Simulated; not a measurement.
# How far is this GaB₂As₃ from the hull?

Theory: DFT PBE, scalar-relativistic, plane waves, PAW. All cells share a 420 eV cutoff and Γ-centred k meshes spaced at most about 0.3 Å⁻¹ (about 0.25 or finer for metals, 2π included). No spin polarisation.

The zero of energy is the elements' standard structures at the same level; no fitted shifts are applied.

All energies are static (0 K, no zero-point motion). The reference form of As is held partly by dispersion forces, which this level lacks.

The competitors are the elements and 4 reference phases of this chemical system (from databases or known types: B6As, BAs, Ga3As, GaAs), relaxed at the same level; other known phases may be missing.

The candidate was reached from: SrAl2Pt3 type (P6/mmm).

```cif
data_structure
_symmetry_space_group_name_H-M 'P6/mmm'
_symmetry_Int_Tables_number 191
_cell_length_a 5.9517
_cell_length_b 5.9517
_cell_length_c 3.1240
_cell_angle_alpha 90.000
_cell_angle_beta 90.000
_cell_angle_gamma 120.000
_cell_volume 95.84
loop_
_atom_site_label
_atom_site_type_symbol
_atom_site_symmetry_multiplicity
_atom_site_Wyckoff_symbol
_atom_site_fract_x
_atom_site_fract_y
_atom_site_fract_z
_atom_site_occupancy
Ga1 Ga 1 a 0.00000 0.00000 0.00000 1
B1 B 2 c 0.66667 0.33333 0.00000 1
As1 As 3 g 0.50000 0.00000 0.50000 1
```

Problem. Into what would it decompose?

Solution. Its formation energy is 0.812 eV/atom. The lowest competing mixture at this composition is this:

```csv
phase,space group,source,share of atoms,ΔE_f (eV/atom)
As,-,element,0.2778,-0.0010
B6As,R-3m (No. 166),Materials Project,0.3889,-0.174
GaAs,F-43m (No. 216),COD,0.3333,-0.352
```

The lowest database cell of As (-0.0010) lies slightly below the reference, hence the non-zero entry.

The mixture lies at -0.185 eV/atom, and the candidate lies 1.00 eV/atom above it. The candidate matches no cell in the subsets of the Crystallography Open Database and the Materials Project at hand. The margin is far too high for a likely synthesis.
